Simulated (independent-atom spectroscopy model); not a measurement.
**Microprobe k-ratios of Nd₃Tl₅**

Material: Nd₃Tl₅, density 10.579 g/cm³ (from a DFT-relaxed cell). k-ratios are calculated against notional pure-element standards by Monte Carlo with 8000 tracks; absorption is included, secondary fluorescence is not, and H to Be give no line.

Input settings:

```yaml
task: "epma"
elements: ["Nd", "Tl"]
counts: [3, 5]
density: 10.579   # g/cm^3
beam_energy: 25.0   # keV
take_off_angle: 40   # deg
```

Beam 25 keV at normal incidence, take-off angle 40°.

```
 line  mass share (%)  k-ratio  k / mass fraction  escaping fraction  mean depth (nm)
Nd Lα            29.8    0.273               0.92               0.75              350
Tl Mα            70.2    0.593               0.84               0.50              400
```

Run: 1.2 s of CPU time on 1 thread of Intel(R) Xeon(R) Processor @ 2.60GHz (shared host), peak memory 0.87 GiB. The time includes the standards where they had not yet been cached.
